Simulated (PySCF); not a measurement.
A molecule has these computed properties:

* **dipole moment (B3LYP/def2-TZVP, PySCF; gas phase, geometry PBE0-D3(BJ)/def2-SVP)**: 3.26 D
* **dipole moment (PBE/def2-TZVP, PySCF; gas phase, geometry PBE0-D3(BJ)/def2-SVP)**: 3.04 D
* **mean static polarisability (PBE/def2-TZVP, PySCF; gas phase, geometry PBE0-D3(BJ)/def2-SVP)**: 56.2 bohr³
* **highest occupied level (B3LYP/def2-TZVP, PySCF; gas phase, geometry PBE0-D3(BJ)/def2-SVP)**: -6.95 eV
* **orbital gap (B3LYP/def2-TZVP, PySCF; gas phase, geometry PBE0-D3(BJ)/def2-SVP)**: 3.85 eV
* **orbital gap (PBE/def2-TZVP, PySCF; gas phase, geometry PBE0-D3(BJ)/def2-SVP)**: 2.15 eV
* **highest occupied level (PBE/def2-TZVP, PySCF; gas phase, geometry PBE0-D3(BJ)/def2-SVP)**: -6.01 eV
* **mean static polarisability (B3LYP/def2-TZVP, PySCF; gas phase, geometry PBE0-D3(BJ)/def2-SVP)**: 55.5 bohr³

Problem. To which candidate do these values belong?
(A) C4H4O2 (SMILES Oc1ccco1)
(B) C5H4O (SMILES O=C1C=CC=C1)
(C) CH4BrClO2Si (SMILES CO[Si](O)(Cl)Br)
(D) H4FGaO3 (SMILES O.[OH][Ga]([OH])[F])

Solution. B, C5H4O (SMILES O=C1C=CC=C1). The others differ: C4H4O2 (SMILES Oc1ccco1) has orbital gap 4.65 eV (PBE/def2-TZVP, PySCF) and highest occupied level -4.88 eV (PBE/def2-TZVP, PySCF); CH4BrClO2Si (SMILES CO[Si](O)(Cl)Br) has orbital gap 6.18 eV (PBE/def2-TZVP, PySCF; gas phase, geometry B3LYP-D3(BJ)/def2-SVP) and highest occupied level -7.21 eV (PBE/def2-TZVP, PySCF; gas phase, geometry B3LYP-D3(BJ)/def2-SVP); H4FGaO3 (SMILES O.[OH][Ga]([OH])[F]) has orbital gap 5.41 eV (PBE/def2-TZVP, PySCF; gas phase, geometry B3LYP-D3(BJ)/def2-SVP) and highest occupied level -6.92 eV (PBE/def2-TZVP, PySCF; gas phase, geometry B3LYP-D3(BJ)/def2-SVP).
